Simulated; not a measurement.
Ti$_{3}$AlC:
```cif
data_CAlTi3
_chemical_formula_sum 'Ti3 Al1 C1'
_space_group_name_H-M_alt 'P 1'
_space_group_IT_number 1
_cell_length_a 4.10535
_cell_length_b 4.10535
_cell_length_c 4.10535
_cell_angle_alpha 90.000
_cell_angle_beta 90.000
_cell_angle_gamma 90.000
loop_
_space_group_symop_operation_xyz
  'x, y, z'
loop_
_atom_site_label
_atom_site_type_symbol
_atom_site_fract_x
_atom_site_fract_y
_atom_site_fract_z
_atom_site_occupancy
Ti1 Ti 0.50000 0.50000 0.00000 1
Ti2 Ti 0.00000 0.50000 0.50000 1
Ti3 Ti 0.50000 0.00000 0.50000 1
Al1 Al 0.00000 0.00000 0.00000 1
C1 C 0.50000 0.50000 0.50000 1
```

Relaxed with LDA.

Task: Decompose the optical modes at the zone centre into irreducible representations, and say which are infrared and Raman allowed.

Result: Point group m-3m: Γ_opt = 3T1u + T2u. Infrared: T1u. Raman: none.

Task: Assign frequencies (DFPT, LDA (plane waves, PAW)).

Result: T1u 228, T1u 264, T2u 269, T1u 724 cm⁻¹.

Space group Pm-3m (anti-perovskite). The first step of the workflow began from a Materials Project structure, measured or hypothetical; the Crystallography Open Database copy checked does not list it. Its standing as an ambient phase is unchecked. The cell was relaxed with LDA under the symmetry of its start; whether a distortion lowers the energy is not shown. No spin polarisation was allowed. As this level gives no gap, phonon frequencies hold no LO–TO term and depend on the k-mesh and smearing (Fermi–Dirac, 0.1 eV here).

Potentials: the earlier of the program's two PAW sets. The files were generated under PBE; for other functionals the program regenerates the frozen cores, and for LDA and PBEsol the local potential too.
